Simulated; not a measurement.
Starting cell, HgSe (zinc blende):

```
HgSe
1.0
    0.00000     6.25999     6.25999
    3.12999     3.12999     6.25999
    3.12999     3.12999     0.00000
Se Hg
2 2
Direct
  0.00000   0.75000   0.75000
  0.50000   0.75000   0.75000
  0.00000   0.00000   0.00000
  0.50000   0.00000   0.00000
```

The atoms are displaced by Q × the pattern below (from a DFPT mode at X = (0.5, 0.5, 0.0), largest move 1; Q in Å), at fixed cell. (q is in reciprocal vectors of the primitive cell; the cell shown is doubled to hold the pattern.)

```csv
atom,x,y,z
Se1,0.000,0.000,1.000
Se2,0.000,0.000,-1.000
```

Atoms not listed stay in place.

Level of theory: PBE (plane waves to 420 eV, PAW, scalar-relativistic). k mesh 13×13×13 (Γ-centred), Fermi-Dirac smearing 0.05 eV. Energies are smeared free energies. With partly filled bands, energies and forces of such displacements shift with the k mesh and the smearing. At this level the bands of HgSe touch or barely overlap. HgSe was relaxed with its symmetry unable to fall. Spin-orbit coupling is left out, though Hg is heavy. The relaxed volume of HgSe is well above the measured one; the method has no dispersion term. The zero of ΔE is the undisplaced structure. The last digit holds for this mesh only.

```csv
Q (Å),ΔE (meV/cell)
-0.2800,531.8
-0.2333,370.2
-0.1867,237.4
-0.1400,133.7
-0.0933,withheld
-0.0467,14.9
0.0000,0.0
0.0467,14.9
0.0933,withheld
0.1400,133.7
0.1867,237.4
0.2333,370.2
0.2800,531.8
```

Question: Fit an even polynomial form (powers 2, 4) to the given rows and predict ΔE at Q = 0.0933.

Answer: Least squares on the 11 given rows: ΔE = (6836)·Q² + (-667.3)·Q⁴, in meV/cell with Q in Å; root-mean-square residual 0.06 meV/cell. At 0.0933 the fit gives 59.5 meV/cell; the calculation gives 59.5 meV/cell, the same to the digits shown. The quadratic term alone would give 59.5 meV/cell.

(A displaced cell: forces are minus the slopes of the energy, force constants its curvatures, and phonons follow from these.)
